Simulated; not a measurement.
The cell whose phonons are given is a generated cell of Cu: the first start was made by placing the elements on the sites of a structure type, and the end was not matched to a known phase here, so it may be hypothetical. Known forms of Cu include space group No. 225.

Phonons of a relaxed structure of Cu by density-functional perturbation theory (low response-accuracy setting, no LO–TO term) at Γ and zone-boundary points with q components 0 or ½ of the primitive reciprocal vectors. Level of theory: PBEsol (plane waves to 420 eV, PAW, scalar-relativistic). Γ-centred k-mesh 22×22×22, Fermi–Dirac smearing 0.05 eV. The values are rounded to 5 cm⁻¹; in metals and narrow-gap cells they move by 10 % and more with mesh and smearing.

```
Cu
1.0
    1.23829     0.71493     4.45849
   -1.23829     0.71493     4.45849
    0.00000    -1.42986     4.45849
Cu
2
Cartesian
  0.00000   0.00000   1.19020
  0.00000   0.00000  12.18526
```

Space group R-3m (No. 166).

Q: Is this structure dynamically stable at those wavevectors?

A: It is dynamically unstable: imaginary modes at T (½, ½, ½) (65i cm⁻¹).

Q: Give the phonon wavenumbers.

A: 
```tsv
q	wavenumbers (cm⁻¹; i marks imaginary)
Γ	0 (×3), 50 (×2), 260
L (½, 0, 0)	65, 135, 155, 215, 255, 265
F (½, ½, 0)	125 (×2), 165, 195, 255, 260
T (½, ½, ½)	65i (×2), 75 (×2), 185, 190
```

Q: The atoms are displaced along the most unstable mode at T (½, ½, ½) (one member of a degenerate set) (largest move 0.15 Å) and cell and atoms are relaxed. What results?

A: The pattern moves Cu by 1.00 (largest amplitude of each element, relative to the largest of all) and lowers the symmetry to C2/m (No. 12) in a cell of 4 atoms. On relaxation it does not go back: it reaches R-3m (No. 166), 0.16 eV/atom below the parent; volume -4.5 %.

The structure reached by that relaxation, a close-packed stacking of Cu layers, is in the trigonal space group R-3m, hexagonal axes (No. 166), Pearson symbol hR4. Conventional cell: a = 2.515 Å, b = 2.515 Å, c = 24.777 Å, α = 90.00°, β = 90.00°, γ = 120.00°. Cu1 on 6c sees 12 Cu at 2.515–2.524 Å (cuboctahedral). Cu2 on 6c is surrounded by 12 Cu at 2.515–2.529 Å (anticuboctahedral). (Neighbours: up to the widest gap in distance over summed covalent radii, below 1.35, at either atom.)
(The calculation used a cell of 4 atoms; values per cell refer to that cell.)

No spin polarisation in the result.
